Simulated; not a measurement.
A generated cell, not matched to a known phase here, of CaTiF3: Pm-3m (No. 221), cP5, cubic perovskite type; a = b = c = 4.194 Å, α = β = γ = 90.00°; Ca 1a (0.000, 0.000, 0.000); Ti 1b (0.500, 0.500, 0.500); F 3c (0.000, 0.500, 0.500). The numbers are results of PBEsol (plane waves to 420 eV, PAW, scalar-relativistic), not measurements. Element references, the lowest calculated here: Ti (P6/mmm, not the ambient form), F (R-3m, a generated molecular cell), Ca (Fm-3m); gases are represented by their molecular solids.

Total energies (eV/atom, σ → 0; comparable only within this code, potentials and settings):

| phase | E (eV/atom) |
|---|---|
| CaTiF3 (Pm-3m) | -1334.556 |
| Ti (P6/mmm) | -2473.915 |
| F (R-3m) | -797.665 |
| Ca (Fm-3m) | -1793.734 |
| CaF2 (Fm-3m) | -1133.632 |

Task: What is the formation energy of this Pm-3m form of CaTiF3 from the elements?

Result: E_f = -1334.556 − [1 × (-1793.734) + 1 × (-2473.915) + 3 × (-797.665)] / 5 = -2.43 eV/atom (-12.1 eV per formula unit).

A lower structure of this composition may exist, and whether it forms at all is not checked here.

Static energies, no anion corrections, no zero-point energy. Values are rounded to 0.01 eV/atom. Not shown to be the ambient phase of their composition (a lower form may be missing, and a cell relaxed within its start's symmetry can be a saddle point): CaTiF3 (Pm-3m). Spin states reached: ferromagnetic, non-magnetic; non-magnetic ones ran without spin or lost their moments; spin orders were not searched systematically. The d or f electrons are treated with no Hubbard U.
